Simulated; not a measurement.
Brookite TiO$_{2}$ in space group Pbca (No. 61; Ti on 8c, O on 8c, O on 8c) under volume change, r²SCAN in a plane-wave PAW code, shape and atoms relaxed at each volume.

```csv
V (Å³/atom),E − E(relaxed) (meV/atom),P (GPa),gap on the k-mesh (eV)
9.757,68.6,23.98,2.77
10.079,29.1,15.25,2.75
10.400,6.9,7.07,2.74
10.722,0.0,0.00,2.74
11.044,6.1,-5.87,2.76
11.365,22.6,-10.34,2.82
11.687,46.6,-13.28,2.91
```

Q: What does a third-order Birch–Murnaghan fit to the pressures P(V), not the energies, give for V₀, B₀ and B′?

A: V₀ = 10.73 Å³/atom, B₀ = 201 GPa, B′ = 5.2. These are parameters of a fit over the whole range, which doesn't follow the pressures closely: around zero pressure the table's own slope is steeper and gives a higher bulk modulus than the fitted B₀.

The r²SCAN relaxation kept the symmetry of its start; of distortions, only those at the zone centre were tested. The run is not spin-polarised.

Potentials: the later of the program's two PAW sets.
